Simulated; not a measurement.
Input:

Input:
```yaml
crystal:
  lattice:
    - [0.0, 4.6924, 5.1648]
    - [2.7667, 0.0, 5.1648]
    - [2.7667, 4.6924, 0.0]
  atoms:
    - { symbol: In, position: [0.07906, 0.42094, 0.07906] }
    - { symbol: In, position: [0.42094, 0.07906, 0.42094] }
    - { symbol: In, position: [0.17094, 0.82906, 0.17094] }
    - { symbol: In, position: [0.82906, 0.17094, 0.82906] }
    - { symbol: Ti, position: [0.75, 0.75, 0.75] }
    - { symbol: Ti, position: [0.5, 0.5, 0.5] }
kpoints:
  mp_grid: { grid: [8, 8, 8] }
hamiltonian:
  xc: r2scan
  pseudopotentials: { paw: { folder: ./paw }, kind: paw }
scf:
  occupations: { method: gaussian, width: 0.1 }
relax:
  f_tol: 0.02
  max_steps: 150
  cell: {}
output: { eigenvalues: true }
```

Output (shortened):

```
Pseudopotential: In, paw, valence charge 13
Pseudopotential: Ti, paw, valence charge 12
Functional definition: r2SCAN
Crystal: 6 atoms, lattice volume = 134.104 Å³
Basis set: ecut = 500 eV, 3405 PW (Γ), exchange–correlation on 216×180×160 points (64 copies of the dense FFT grid, shifted against one another)
Bands: 46, of which v1, the nominal top of the filled ones, is band 38 counted from 1 (37 counted from 0)
Symmetry: 8 space group operations
Space group: Fddd (ITA 70), of the structure as read, at distance tolerance 5.1e-5 Å
k-points: 95 of 512
SCF 1 converged in 9 iterations: F = -27456.128514 eV  dr2 = 4.01e-8
relax step   1: F+E_penalty+E_count = -27456.12851387 eV  Δ(F+E_penalty+E_count) = +0.000e0 eV  max|allowed force component| = 1.515e-1 eV/Å  Δτ_max = 0.0000 Å  P = -4.537 GPa  Ω = 134.104 Å³  (9 SCF iters, dr2 threshold 1.00e-7 eV, accepted)
Crystal: 6 atoms, lattice volume = 123.146 Å³
Basis set: ecut = 500 eV, 3117 PW (Γ), exchange–correlation on 216×180×160 points (64 copies of the dense FFT grid, shifted against one another)
SCF 2 converged in 8 iterations: F = -27456.288672 eV  dr2 = 5.97e-8
relax step   2: F+E_penalty+E_count = -27456.28867233 eV  Δ(F+E_penalty+E_count) = -1.602e-1 eV  max|allowed force component| = 7.462e-2 eV/Å  Δτ_max = 0.0269 Å  P = +2.372 GPa  Ω = 123.146 Å³  energy of the carried Pulay correction = +2.800e-3 eV  (8 SCF …
Crystal: 6 atoms, lattice volume = 126.535 Å³
Basis set: ecut = 500 eV, 3245 PW (Γ), exchange–correlation on 216×180×160 points (64 copies of the dense FFT grid, shifted against one another)
SCF 3 converged in 7 iterations: F = -27456.320645 eV  dr2 = 1.43e-7
relax step   3: F+E_penalty+E_count = -27456.32064497 eV  Δ(F+E_penalty+E_count) = -3.197e-2 eV  max|allowed force component| = 5.530e-2 eV/Å  Δτ_max = 0.0109 Å  P = +0.006 GPa  Ω = 126.535 Å³  energy of the carried Pulay correction = +1.909e-3 eV  (7 SCF …
Crystal: 6 atoms, lattice volume = 126.746 Å³
Basis set: ecut = 500 eV, 3219 PW (Γ), exchange–correlation on 216×180×160 points (64 copies of the dense FFT grid, shifted against one another)
SCF 4 converged in 6 iterations: F = -27456.324194 eV  dr2 = 3.26e-7
relax step   4: F+E_penalty+E_count = -27456.32419356 eV  Δ(F+E_penalty+E_count) = -3.549e-3 eV  max|allowed force component| = 1.832e-2 eV/Å  Δτ_max = 0.0116 Å  P = -0.021 GPa  Ω = 126.746 Å³  energy of the carried Pulay correction = +1.854e-3 eV  (6 SCF …
Crystal: 6 atoms, lattice volume = 126.763 Å³
SCF 5 converged in 8 iterations: F = -27456.324364 eV  dr2 = 2.98e-9
relax step   5: F+E_penalty+E_count = -27456.32436365 eV  Δ(F+E_penalty+E_count) = -1.701e-4 eV  max|allowed force component| = 1.383e-3 eV/Å  Δτ_max = 0.0047 Å  P = +0.002 GPa  Ω = 126.763 Å³  energy of the carried Pulay correction = +1.850e-3 eV  (8 SCF …
Crystal: 6 atoms, lattice volume = 126.763 Å³
Basis set: ecut = 500 eV, 3219 PW (Γ), exchange–correlation on 200×180×160 points (64 copies of the dense FFT grid, shifted against one another)
SCF 6 converged in 7 iterations: F = -27456.322814 eV  dr2 = 6.71e-12
relax step   6: F+E_penalty+E_count = -27456.32281376 eV  Δ(F+E_penalty+E_count) = +1.550e-3 eV  max|allowed force component| = 1.294e-3 eV/Å  Δτ_max = 0.0000 Å  P = -0.007 GPa  Ω = 126.763 Å³  stress off target by 3.16e-2 GPa  SCF on the basis re-selected at …
SCF converged after 7 iterations
Free energy (F): -27456.322814 eV
Harris-Foulkes:  -27456.322814 eV  (|F-HF|=7.28e-12)
Internal energy: -27456.291385 eV  (E = F + TS)
E sigma→0 (E₀):  -27456.307099 eV
Entropy (-TS):   -0.031429 eV (-5.238 meV/atom)
Fermi energy:    12.158860 eV
--- Per-component energies (eV) ---
  E_band       = -381.110635
  E_kinetic    = 1432.897809
  E_local      = -5512.331017  (includes V_loc(G=0)·N_el)
  E_nonlocal   = 1428.115353
  E_hartree    = 2213.103262
  E_xc         = -752.236234
  E_vxc        = -703.665113  (∫ρ·V_xc dr)
  E_paw        = -19038.502794  (= ΣΔE_a)
  E_vpaw       = -1500.366826  (= ΣTr[D̂ρ^β])
  E_aug_tail   = -0.000404  (compensation charges beyond the density's cutoff)
  E_vtau       = 48.032954  (kinetic-family band-sum trace: ∫τ·v_τ [+ j·A + Jᵃ·Aᵃ] dr)
  E_ewald      = -7230.692645
  E_core_change = 3.355286  (= ΣΔE_core)
  E_smearing   = -0.031429  (= −TS)
  E_closure    = 0.000000  (closes the sum)
  Σ components = -27456.322814   (vs F -27456.322814, Δ=0.00e0)
--- Forces (eV/Å), atoms counted from 1 ---
  atom   1  In     0.00000000     0.00129351     0.00000000
  atom   2  In     0.00000000    -0.00129351     0.00000000
  atom   3  In     0.00000000    -0.00129351     0.00000000
  atom   4  In     0.00000000     0.00129351     0.00000000
  atom   5  Ti     0.00000000     0.00000000     0.00000000
  atom   6  Ti     0.00000000     0.00000000     0.00000000
  max |Σ_I F_I| component: 1.73e-18 eV/Å
--- Stress (GPa, compression-positive) ---
        0.007733       0.000000       0.000000
        0.000000       0.004380       0.000000
        0.000000       0.000000      -0.031618
  P = ⅓ Tr σ = -0.0065 GPa (-0.065 kbar)
--- Band table (eV; the first three rows and the last of 95) ---
  k-point 0: bands = ["-47.3787", "-47.3741", "-22.6159", "-22.5976", "-22.5922", "-22.5899", "-22.5349", "-22.5033", "-2.8807", "-2.8541", "-2.7578", "-2.6649", "-2.6533", "-2.5879", "-2.5855", "-2.5749", "-2.5747", "-2.5344", "-2.5236", "-2.4996", …
  k-point 1: bands = ["-47.3785", "-47.3742", "-22.6155", "-22.5981", "-22.5925", "-22.5902", "-22.5338", "-22.5042", "-2.8800", "-2.8407", "-2.7836", "-2.6873", "-2.6543", "-2.6432", "-2.5985", "-2.5815", "-2.5707", "-2.5471", "-2.5327", "-2.5074", …
  k-point 2: bands = ["-47.3782", "-47.3746", "-22.6142", "-22.5994", "-22.5939", "-22.5902", "-22.5311", "-22.5065", "-2.8766", "-2.8164", "-2.8091", "-2.7419", "-2.7140", "-2.6740", "-2.6330", "-2.6256", "-2.5540", "-2.5368", "-2.5102", "-2.5057", …
  k-point 94: bands = ["-47.3763", "-47.3763", "-22.6099", "-22.6099", "-22.5884", "-22.5884", "-22.5209", "-22.5209", "-2.8937", "-2.8937", "-2.7367", "-2.7367", "-2.6833", "-2.6833", "-2.6068", "-2.6068", "-2.5360", "-2.5360", "-2.5322", "-2.5322", …
--- Relaxed structure (5 steps of the walk, 5 accepted, 1 SCFs on fresh bases) ---
  F+E_penalty+E_count = -27456.32281376 eV   max|allowed force component| = 1.294e-3 eV/Å   (the final SCF, on the basis selected at the relaxed cell)
  cell:  # Å, volume = 126.7631 Å³
    - [0.0, 4.587406729815826, 4.925113009368177]
    - [2.8053002622702903, 0.0, 4.925113009368177]
    - [2.8053002622702903, 4.587406729815826, 0.0]
  atoms:
    - { symbol: In, position: [0.07328138940769088, 0.4267186105923091, 0.07328138940769088] }
    - { symbol: In, position: [0.42671861059230914, 0.0732813894076908, 0.4267186105923091] }
    - { symbol: In, position: [0.17671861059230903, 0.8232813894076909, 0.17671861059230914] }
    - { symbol: In, position: [0.8232813894076909, 0.17671861059230903, 0.8232813894076909] }
    - { symbol: Ti, position: [0.7500000000000001, 0.7499999999999999, 0.75] }
    - { symbol: Ti, position: [0.5, 0.4999999999999999, 0.5] }
```

Cost: around 6 core-minutes (rough) on shared cores.

The start of the workflow was typed in or built on a structure type; neither database checked (COD, Materials Project) lists it. Whether it is the stable phase at ambient conditions was not checked. The cell was relaxed with r²SCAN under the symmetry of its start; whether a distortion lowers the energy is not shown. No spin polarisation was allowed. Spin–orbit coupling is left out wherever it is not named.

Potentials: the earlier of the program's two PAW sets. The files were generated under PBE; for other functionals the program regenerates the frozen cores, and for LDA and PBEsol the local potential too.

The program is a plane-wave DFT code.
